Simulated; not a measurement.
YN (rock salt), relaxed with PBE (plane waves, PAW): a = b = c = 4.906 Å, α = β = γ = 90.00°.

gap (eV): 0.21
ΔH_f (eV/atom): -1.69
B₀ by P(V) fit (GPa): 159
electron conductivity mass (mₑ): 0.16

Q: The same phase is relaxed and computed with r²SCAN in the same code. What are the cell and these values now?

A: a = 4.896 Å, b = 4.896 Å, c = 4.896 Å, α = 90.00°, β = 90.00°, γ = 90.00°.

- gap (eV): 0.58
- ΔH_f (eV/atom): -1.97
- B₀ by P(V) fit (GPa): 169
- electron conductivity mass (mₑ): 0.21

All cells were relaxed under the symmetry of their starts (and spin orders); stability against distortions was not tested throughout. Named crystals with no word on spin ran without spin polarisation. Spin–orbit coupling is left out wherever it is not named.

Potentials: the earlier of the program's two PAW sets. The files were generated under PBE; for other functionals the program regenerates the frozen cores, and for LDA and PBEsol the local potential too.

The program is a plane-wave DFT code.

Formation energies count from the lowest solids of the elements computed at the same level, not from gases.
